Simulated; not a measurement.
Input file for the program:

Input:
```yaml
crystal:
  lattice:
    - [3.55953, -2.32998, 0.0]
    - [3.55953, 2.32998, 0.0]
    - [0.0, 0.0, 9.7956]
  atoms:
    - { symbol: I, position: [0.84515, 0.15485, 0.1175] }
    - { symbol: I, position: [0.15485, 0.84515, 0.8825] }
    - { symbol: I, position: [0.34515, 0.65485, 0.3825] }
    - { symbol: I, position: [0.65485, 0.34515, 0.6175] }
kpoints:
  mp_grid: { grid: [6, 6, 3] }
basis: { xc_grid: 2 }
hamiltonian:
  xc: pbesol
  pseudopotentials: { paw: { folder: ./paw }, kind: paw }
scf:
  occupations: { method: gaussian, width: 0.05 }
relax:
  f_tol: 0.02
  max_steps: 150
  cell: {}
output: { eigenvalues: true }
```

Output (shortened):

```
Pseudopotential: I, paw, valence charge 17
Functional definition: PBEsol
Crystal: 4 atoms, lattice volume = 162.482 Å³
Basis set: ecut = 420 eV, 3161 PW (Γ), exchange–correlation on 60×60×144 points (8 copies of the dense FFT grid, shifted against one another)
Bands: 41, of which v1, the nominal top of the filled ones, is band 34 counted from 1 (33 counted from 0)
Symmetry: 8 space group operations
Space group: Cmce (ITA 64), of the structure as read, at distance tolerance 5.5e-5 Å
k-points: 26 of 108
SCF 1 converged in 8 iterations: F = -29729.426043 eV  dr2 = 9.50e-9
relax step   1: F+E_penalty+E_count = -29729.42604260 eV  Δ(F+E_penalty+E_count) = +0.000e0 eV  max|allowed force component| = 4.541e-1 eV/Å  Δτ_max = 0.0000 Å  P = -0.115 GPa  Ω = 162.482 Å³  (8 SCF iters, dr2 threshold 1.00e-7 eV, accepted)
Crystal: 4 atoms, lattice volume = 154.046 Å³
Basis set: ecut = 420 eV, 2997 PW (Γ), exchange–correlation on 60×60×144 points (8 copies of the dense FFT grid, shifted against one another)
SCF 2 converged in 6 iterations: F = -29729.480220 eV  dr2 = 5.96e-8
relax step   2: F+E_penalty+E_count = -29729.48022048 eV  Δ(F+E_penalty+E_count) = -5.418e-2 eV  max|allowed force component| = 2.316e-1 eV/Å  Δτ_max = 0.0876 Å  P = +1.158 GPa  Ω = 154.046 Å³  energy of the carried Pulay correction = +1.036e-3 eV  (6 SCF …
Crystal: 4 atoms, lattice volume = 157.588 Å³
Basis set: ecut = 420 eV, 3093 PW (Γ), exchange–correlation on 60×60×144 points (8 copies of the dense FFT grid, shifted against one another)
SCF 3 converged in 5 iterations: F = -29729.526489 eV  dr2 = 3.66e-7
relax step   3: F+E_penalty+E_count = -29729.52648858 eV  Δ(F+E_penalty+E_count) = -4.627e-2 eV  max|allowed force component| = 7.442e-2 eV/Å  Δτ_max = 0.0822 Å  P = -0.483 GPa  Ω = 157.588 Å³  energy of the carried Pulay correction = +5.944e-4 eV  (5 SCF …
Crystal: 4 atoms, lattice volume = 156.414 Å³
Basis set: ecut = 420 eV, 3089 PW (Γ), exchange–correlation on 60×60×144 points (8 copies of the dense FFT grid, shifted against one another)
SCF 4 converged in 4 iterations: F = -29729.536093 eV  dr2 = 2.78e-7
relax step   4: F+E_penalty+E_count = -29729.53609333 eV  Δ(F+E_penalty+E_count) = -9.605e-3 eV  max|allowed force component| = 2.185e-2 eV/Å  Δτ_max = 0.0066 Å  P = +0.050 GPa  Ω = 156.414 Å³  energy of the carried Pulay correction = +7.397e-4 eV  (4 SCF …
Crystal: 4 atoms, lattice volume = 157.471 Å³
Basis set: ecut = 420 eV, 3081 PW (Γ), exchange–correlation on 60×60×144 points (8 copies of the dense FFT grid, shifted against one another)
SCF 5 converged in 5 iterations: F = -29729.538076 eV  dr2 = 1.12e-8
relax step   5: F+E_penalty+E_count = -29729.53807649 eV  Δ(F+E_penalty+E_count) = -1.983e-3 eV  max|allowed force component| = 2.872e-3 eV/Å  Δτ_max = 0.0071 Å  P = +0.095 GPa  Ω = 157.471 Å³  energy of the carried Pulay correction = +6.088e-4 eV  (5 SCF …
Crystal: 4 atoms, lattice volume = 158.813 Å³
Basis set: ecut = 420 eV, 3149 PW (Γ), exchange–correlation on 60×60×144 points (8 copies of the dense FFT grid, shifted against one another)
SCF 6 converged in 5 iterations: F = -29729.539343 eV  dr2 = 8.14e-9
relax step   6: F+E_penalty+E_count = -29729.53934312 eV  Δ(F+E_penalty+E_count) = -1.267e-3 eV  max|allowed force component| = 3.227e-3 eV/Å  Δτ_max = 0.0021 Å  P = +0.052 GPa  Ω = 158.813 Å³  energy of the carried Pulay correction = +4.440e-4 eV  (5 SCF …
Crystal: 4 atoms, lattice volume = 158.264 Å³
Basis set: ecut = 420 eV, 3119 PW (Γ), exchange–correlation on 60×60×144 points (8 copies of the dense FFT grid, shifted against one another)
SCF 7 converged in 5 iterations: F = -29729.539848 eV  dr2 = 7.51e-9
relax step   7: F+E_penalty+E_count = -29729.53984779 eV  Δ(F+E_penalty+E_count) = -5.047e-4 eV  max|allowed force component| = 4.877e-3 eV/Å  Δτ_max = 0.0068 Å  P = +0.052 GPa  Ω = 158.264 Å³  energy of the carried Pulay correction = +5.113e-4 eV  (5 SCF …
Crystal: 4 atoms, lattice volume = 158.828 Å³
Basis set: ecut = 420 eV, 3135 PW (Γ), exchange–correlation on 60×60×144 points (8 copies of the dense FFT grid, shifted against one another)
SCF 8 converged in 4 iterations: F = -29729.539932 eV  dr2 = 1.26e-8
relax step   8: F+E_penalty+E_count = -29729.53993160 eV  Δ(F+E_penalty+E_count) = -8.381e-5 eV  max|allowed force component| = 8.061e-4 eV/Å  Δτ_max = 0.0019 Å  P = +0.006 GPa  Ω = 158.828 Å³  energy of the carried Pulay correction = +4.421e-4 eV  (4 SCF …
Crystal: 4 atoms, lattice volume = 158.828 Å³
SCF 9 converged in 5 iterations: F = -29729.539325 eV  dr2 = 2.76e-11
relax step   9: F+E_penalty+E_count = -29729.53932522 eV  Δ(F+E_penalty+E_count) = +6.064e-4 eV  max|allowed force component| = 7.241e-4 eV/Å  Δτ_max = 0.0000 Å  P = +0.004 GPa  Ω = 158.828 Å³  stress off target by 7.00e-3 GPa  SCF on the basis re-selected at …
SCF converged after 5 iterations
Stability not checked: this state was not tested for a lower state beside it, because too few of the mixer's solves of this state at the end of the SCF gave a …
Free energy (F): -29729.539325 eV
Harris-Foulkes:  -29729.539325 eV  (|F-HF|=3.64e-11)
Internal energy: -29729.539325 eV  (E = F + TS)
E sigma→0 (E₀):  -29729.539325 eV
Fermi energy:    6.264523 eV
--- Per-component energies (eV) ---
  E_band       = -1538.247131
  E_kinetic    = 636.544339
  E_local      = -8606.177173  (includes V_loc(G=0)·N_el)
  E_nonlocal   = 461.321726
  E_hartree    = 3855.119812
  E_xc         = -429.639788
  E_vxc        = -444.408982  (∫ρ·V_xc dr)
  E_paw        = -18803.909836  (= ΣΔE_a)
  E_vpaw       = -1295.757147  (= ΣTr[D̂ρ^β])
  E_aug_tail   = -0.009823  (compensation charges beyond the density's cutoff)
  E_ewald      = -6844.437125
  E_core_change = 1.648543  (= ΣΔE_core)
  E_smearing   =  0.000000  (= −TS)
  E_closure    = 0.000000  (closes the sum)
  Σ components = -29729.539325   (vs F -29729.539325, Δ=0.00e0)
--- Forces (eV/Å), atoms counted from 1 ---
  atom   1  I      0.00000000    -0.00028425    -0.00072409
  atom   2  I      0.00000000     0.00028425     0.00072409
  atom   3  I      0.00000000    -0.00028425     0.00072409
  atom   4  I      0.00000000     0.00028425    -0.00072409
  max |Σ_I F_I| component: 6.94e-18 eV/Å
--- Stress (GPa, compression-positive) ---
        0.007002       0.000000       0.000000
        0.000000       0.004623       0.000000
        0.000000       0.000000      -0.001115
  P = ⅓ Tr σ = 0.0035 GPa (0.035 kbar)
--- Band table (eV; the first three rows and the last of 26) ---
  k-point 0: bands = ["-39.1809", "-39.1710", "-39.1126", "-39.1045", "-39.1029", "-39.0940", "-39.0842", "-39.0776", "-39.0128", "-39.0116", "-38.9945", "-38.9933", "-38.7875", "-38.7867", "-38.7862", "-38.7855", "-38.7832", "-38.7807", "-38.7792", …
  k-point 1: bands = ["-39.1787", "-39.1738", "-39.1100", "-39.1060", "-39.1015", "-39.0973", "-39.0818", "-39.0788", "-39.0125", "-39.0119", "-38.9942", "-38.9936", "-38.7874", "-38.7870", "-38.7859", "-38.7856", "-38.7828", "-38.7817", "-38.7781", …
  k-point 2: bands = ["-39.1801", "-39.1715", "-39.1122", "-39.1049", "-39.1024", "-39.0948", "-39.0837", "-39.0780", "-39.0127", "-39.0117", "-38.9944", "-38.9934", "-38.7875", "-38.7868", "-38.7861", "-38.7854", "-38.7828", "-38.7805", "-38.7792", …
  k-point 25: bands = ["-39.1786", "-39.1737", "-39.1099", "-39.1059", "-39.1015", "-39.0973", "-39.0818", "-39.0787", "-39.0126", "-39.0119", "-38.9941", "-38.9934", "-38.7870", "-38.7867", "-38.7857", "-38.7854", "-38.7826", "-38.7816", "-38.7780", …
--- Relaxed structure (8 steps of the walk, 8 accepted, 1 SCFs on fresh bases) ---
  F+E_penalty+E_count = -29729.53932522 eV   max|allowed force component| = 7.241e-4 eV/Å   (the final SCF, on the basis selected at the relaxed cell)
  cell:  # Å, volume = 158.8277 Å³
    - [3.7488008393473518, -2.198885986002469, 0.0]
    - [3.7488008393473518, 2.198885986002469, 0.0]
    - [0.0, 0.0, 9.633880083491258]
  atoms:
    - { symbol: I, position: [0.8276442579890565, 0.17235574201094372, 0.12275977537877145] }
    - { symbol: I, position: [0.17235574201094372, 0.8276442579890565, 0.8772402246212285] }
    - { symbol: I, position: [0.3276442579890565, 0.6723557420109437, 0.3772402246212286] }
    - { symbol: I, position: [0.6723557420109437, 0.3276442579890565, 0.6227597753787715] }
```

Cost: very roughly 70 core-seconds on shared cores.

The cell was relaxed with PBEsol under the symmetry of its start. A crystal of weakly bound units computed without a dispersion correction: the cell and the soft elastic constants depend strongly on that. Scalar-relativistic: spin–orbit coupling is off unless named, which matters more the heavier the elements.

Potentials: the earlier of the program's two PAW sets. The files were generated under PBE; for other functionals the program regenerates the frozen cores, and for LDA and PBEsol the local potential too.

The program is a plane-wave DFT code.
